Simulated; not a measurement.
Consider the following.

Starting cell, TiC (rock salt):

```yaml
crystal:
  lattice:
    - [0.00000, 4.29324, 4.29324]
    - [2.14662, 2.14662, 4.29324]
    - [2.14662, 2.14662, 0.00000]
  atoms:
    - { symbol: Ti, position: [0.00000, 0.00000, 0.00000] }
    - { symbol: Ti, position: [0.50000, 0.00000, 0.00000] }
    - { symbol: C, position: [0.00000, 0.50000, 0.50000] }
    - { symbol: C, position: [0.50000, 0.50000, 0.50000] }
```

The atoms are displaced by Q × the pattern below (from a DFPT mode at X = (0.5, 0.5, 0.0), largest move 1; Q in Å), at fixed cell. It is one choice among 2 degenerate patterns. (q is in reciprocal vectors of the primitive cell; the cell shown is doubled to hold the pattern.)

```tsv
atom	x	y	z
Ti1	0.000	1.000	0.000
Ti2	0.000	-1.000	0.000
C3	0.000	-0.239	0.000
C4	0.000	0.239	0.000
```

All values below come from PBEsol (plane waves to 420 eV, PAW, scalar-relativistic). k mesh 19×19×19 (Γ-centred), Fermi-Dirac smearing 0.05 eV. Energies are smeared free energies. With partly filled bands, energies and forces of such displacements shift with the k mesh and the smearing. The relaxation of TiC began in Pnma and ended in this group. TiC is run without spin polarisation. TiC was relaxed with its symmetry unable to fall. ΔE is measured from the undisplaced structure.

The scan covers Q from -0.280 to 0.280 Å in 13 points.

Task: Which space group does the distorted structure have?

Result: Cmcm (No. 63), lowered from Fm-3m.

Task: Is this a single well or a double well?

Result: A single well with its minimum at or next to zero displacement.

Task: What is the energy change at Q = 0.280 Å?

Result: 1272 meV/cell.

Task: What harmonic wavenumber does the curvature at Q = 0 give?

Result: 296 cm⁻¹.

(A displaced cell: forces are minus the slopes of the energy, force constants its curvatures, and phonons follow from these.)
